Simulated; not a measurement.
Computed with an electronic-structure code (plane waves, PAW, 600 eV cutoff): PBEsol, scalar-relativistic, no spin polarisation, Γ-centred 8×8×8 mesh, 0.05 eV Gaussian smearing; PAW files: the program's generated set soft_2.

A crystal of composition XHg, relaxed at this level of theory, gives this pattern between 10° and 80°.

Cu Kα1 powder pattern (kinematic, no thermal factors).
```
2θ (°)  relative intensity
 30.02                 100
 42.98                  19
 53.31                  42
 62.40                  13
 70.79                  18
 78.76                   5
```

Question: Which lattice and cell does the pattern come from?

Answer: Cubic, space group Pm-3m (No. 221), a = 4.206 Å, b = 4.206 Å, c = 4.206 Å, α = 90.00°, β = 90.00°, γ = 90.00°. The line positions fix the lattice at most, not the space group, and lines under 1 % of the strongest aren't listed; this is the group of the computed cell.

A compound XHg has these computed properties.

| Quantity | Value |
| --- | --- |
| Band gap | zero (metallic) |
| Density of states at the Fermi level | 0.61 states/(eV·atom) |
| Formation energy from the elements (0 K, uncorrected) | -0.47 eV/atom |
| Bulk modulus (Birch–Murnaghan) | 22 GPa |

Sites: X on 1a, Hg on 1b.

Question: Which element is X?
A. Ra
B. Ac
C. Th
D. Fr

Answer: A. X is Ra, so the compound is RaHg.

The start was a prototype's sites filled with these elements, not a measured cell.

The equation of state has an unusual shape (B0′ outside 2.8 to 7.5), so B0 is less sure. Spin–orbit coupling, which matters for such heavy elements, is left out.

Cost: 5 of the runs behind this (PBEsol single point; inputs of 2 atoms) needed 2.5 to 7.3 s of wall time each (median 2.8 s), on 4 threads (processor not recorded). The program was a development build.
